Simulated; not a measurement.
Be₂C (fluorite or antifluorite type, Fm-3m), r²SCAN in a plane-wave PAW code: ε∞ = 6.57, cell volume 20.17 Å³. Infrared-active transverse modes:

```csv
ω_TO (cm⁻¹),oscillator strength S_xx (e²/amu)
642.4,1.343
```

Task: Compute the static dielectric constant.

Result: Each mode adds (4.921e7/V) S/ω²: 7.94. So ε0 = 14.5.

Task: What LO frequency does the Lyddane–Sachs–Teller relation give?

Result: ω_LO = ω_TO √(ε0/ε∞) = 955 cm⁻¹.

The r²SCAN relaxation kept the symmetry of its start; phonons on a q-mesh show no instability.

Potentials: the later of the program's two PAW sets.
